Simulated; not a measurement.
hypothetical CrGe (rock salt)

```xyz
2
Lattice="0.0000 2.4668 2.4668 2.4668 0.0000 2.4668 2.4668 2.4668 0.0000" Properties=species:S:1:pos:R:3 pbc="T T T"
Ge     0.0000     0.0000     0.0000
Cr     2.4668     2.4668     2.4668
```

In this cell atom 2 (Cr, nearest neighbour Ge at 2.467 Å; its periodic images, 3.5 Å or more away, move with it) is moved by s along Cartesian z, unit vector (0.000, 0.000, 1.000); all other atoms and the cell stay fixed.

Level of theory: PBEsol (plane waves to 420 eV, PAW, scalar-relativistic). k mesh 13×13×13 (Γ-centred), Fermi-Dirac smearing 0.05 eV. The energy includes the smearing's −TS. With partly filled bands, energies and forces of such displacements shift with the k mesh and the smearing. CrGe was placed on the rocksalt prototype; in this space group it isn't among the measured cells at hand, so it is a hypothetical phase, unless it forms under other conditions. CrGe was relaxed with its symmetry unable to fall. Relaxed CrGe ends ferromagnetic. The PAW data are the program's earlier set. The magnetic order is the one the run started from; other orders were not tried. ΔE is measured from the undisplaced structure.

Successive frames, forces in eV/Å:

```json
[
 {"frame": "s = 0.490 Å", "ΔE (eV/cell)": "1.432", "F on Ge1": "(0.000, 0.000, 7.805)", "F on Cr2": "(0.000, 0.000, -7.805)"},
 {"frame": "s = 0.392 Å", "ΔE (eV/cell)": "0.810", "F on Ge1": "(0.000, 0.000, 5.055)", "F on Cr2": "(0.000, 0.000, -5.055)"},
 {"frame": "s = 0.294 Å", "ΔE (eV/cell)": "0.413", "F on Ge1": "(0.000, 0.000, 3.170)", "F on Cr2": "(0.000, 0.000, -3.170)"},
 {"frame": "s = 0.196 Å", "ΔE (eV/cell)": "0.171", "F on Ge1": "(0.000, 0.000, 1.842)", "F on Cr2": "(0.000, 0.000, -1.842)"}
]
```

Problem. What are the energy and the forces in the next frame, s = 0.098 Å?

Solution. ΔE (eV/cell) = 0.041.

```csv
atom,Fx,Fy,Fz
Ge1,0.000,0.000,0.848
Cr2,0.000,0.000,-0.848
```

(For displaced atoms, the force is minus the slope of the energy, and its curvature is a force constant, which sets phonon frequencies.)
